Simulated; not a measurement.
SnTeO₃:
Space group R3c, hexagonal axes (No. 161); a = b = 6.5298 Å, c = 14.2262 Å, α = β = 90.00°, γ = 120.00°

```json
[
 {"atom": "Sn", "site": "6a", "symmetry": "3.", "x": "0.0000", "y": "0.0000", "z": "0.0300"},
 {"atom": "Te", "site": "6a", "symmetry": "3.", "x": "0.0000", "y": "0.0000", "z": "0.3146"},
 {"atom": "O", "site": "18b", "symmetry": "1", "x": "0.4281", "y": "0.0930", "z": "0.2275"}
]
```
(The calculation used a cell of 10 atoms; values per cell refer to that cell.)

Relaxed at zero pressure with plane-wave PAW PBE.

Task: The volume is lowered by 9 % and shape and atoms relax at that volume. What pressure results, and how do the axes share the change?

Result: 2.6 GPa; a -2.1 %, b -2.1 %, c -5.0 %; the energy rises by 11 meV/atom.

Task: The gap sampled on the k-mesh is 2.44 eV before. And after?

Result: 2.26 eV.

Task: Give the new structure.

Result: 
Space group R3c, hexagonal axes (No. 161); a = b = 6.391 Å, c = 13.513 Å, α = β = 90.00°, γ = 120.00°

| atom | site | symmetry | x | y | z |
|---|---|---|---|---|---|
| Sn | 6a | 3. | 0.0000 | 0.0000 | 0.0344 |
| Te | 6a | 3. | 0.0000 | 0.0000 | 0.3077 |
| O | 18b | 1 | 0.4174 | 0.0982 | 0.2283 |

The phase is kept; no other phase was compared at this pressure.

The start of the workflow was typed in or built on a structure type; neither database checked (COD, Materials Project) lists it. Its standing as an ambient phase is unchecked. Symmetry was held in the PBE relaxation; its stability against distortions is not shown here. The volume moved by 33 % from the start of the relaxation. Spin–orbit coupling is left out wherever it is not named.

Potentials: the later of the program's two PAW sets.
